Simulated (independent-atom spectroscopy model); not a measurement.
X-ray reflectivity of LiNbO₃ / MgO

Calculated: specular X-ray reflectivity by Parratt recursion with Névot-Croce roughness and Henke factors; no beam divergence or background; θ is the grazing angle of incidence, not 2θ. Photon energy 8047.8 eV; layers from the top.

```tsv
layer	density (g/cm³)	thickness (nm)	roughness of its top (nm)
LiNbO₃	4.37	17	0.2
MgO	3.58	substrate	0.58
```

(θ (°), log₁₀ R): (0.100, -0.01), (0.150, -0.02), (0.200, -0.03), (0.250, -0.06), (0.300, -0.42), (0.350, -1.05), (0.400, -1.58), (0.450, -1.72), (0.500, -1.89), (0.550, -2.18), (0.600, -2.46), (0.650, -2.54), (0.700, -2.59), (0.750, -2.74), (0.800, -2.96), (0.850, -3.12), (0.900, -3.14), (0.950, -3.18), (1.000, -3.30), (1.050, -3.48), (1.100, -3.59), (1.150, -3.60), (1.200, -3.63), (1.250, -3.73), (1.300, -3.87), (1.350, -3.97), (1.400, -3.98), (1.450, -4.00), (1.500, -4.08), (1.550, -4.20), (1.600, -4.28), (1.650, -4.31), (1.700, -4.32), (1.750, -4.38), (1.800, -4.48), (1.850, -4.56), (1.900, -4.59), (1.950, -4.61), (2.000, -4.66), (2.050, -4.74), (2.100, -4.81), (2.150, -4.84), (2.200, -4.86), (2.250, -4.91), (2.300, -4.97), (2.350, -5.04), (2.400, -5.07), (2.450, -5.10), (2.500, -5.14), (2.550, -5.19), (2.600, -5.25), (2.650, -5.29), (2.700, -5.32), (2.750, -5.35), (2.800, -5.40), (2.850, -5.45), (2.900, -5.49), (2.950, -5.53), (3.000, -5.56), (3.050, -5.60)

The reflectivity stays below one half from 0.3° on. Away from its ends the grid shows no minima deeper than 0.02 in log₁₀ R, and log₁₀ R is -5.6 at 3.05°.
